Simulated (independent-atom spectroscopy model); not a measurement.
Simulated microprobe data: single-scattering Monte Carlo (8000 tracks, Dirac elastic cross sections, Joy-Luo stopping), k-ratios against notional pure-element standards, absorption on the way out, no fluorescence or Coster-Kronig feeding. H to Be give no line.

Question: At 20 keV and take-off angle 40° a compound of density 7.904 g/cm³ gives the k-ratios Ti Kα 0.209, Co Kα 0.765. It holds only these elements. What is its simplest formula?

Answer: The composition follows by iterating the matrix correction: TiCo₃, with mass fractions Ti 21.3 %, Co 78.7 %. The matrix corrections, mass fraction over k-ratio, are Ti 1.02, Co 1.03; the escaping fractions of the generated X-rays are Ti 0.93, Co 0.96.

Run: 0.90 s of CPU time on 1 thread of Intel(R) Xeon(R) Processor @ 2.60GHz (shared host), peak memory 0.87 GiB. The time includes the standards where they had not yet been cached.
